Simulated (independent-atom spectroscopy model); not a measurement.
Model calculation of the angle-resolved photoelectron peak ratio of a uniform film on a substrate, with effective attenuation lengths from TPP-2M inelastic mean free paths (nominal band gaps) corrected for elastic scattering by the single-scattering albedo, Dirac-Hartree-Slater cross sections, magic-angle geometry in the dipole approximation. Angles are from the surface normal. Film GaP (3.68 g/cm³) on Si (2.33 g/cm³), photon energy 1253.6 eV, peaks Ga 3p3/2 (film) and Si 2s (substrate).

Attenuation lengths: 2.25 nm for the film peak in the film, 2.17 nm for the substrate peak in the film and 2.33 nm in the substrate.

Question: The model is R = R∞·[1 − exp(−d/(L_f cos θ))]/exp(−d/(L_s cos θ)), with L_f and L_s the lengths of the film and substrate peaks in the film, and R∞ = 0.9514 the ratio of the two bulk signals. How thick is the film?

```csv
emission angle (°),film/substrate ratio
0,0.369
10,0.375
20,0.397
30,0.438
40,0.509
45,0.563
50,0.636
55,0.738
```

Answer: d = 0.73 nm. At normal emission 1 − exp(−d/L_f) = 0.277 and exp(−d/L_s) = 0.714, which gives R ≈ 0.369.
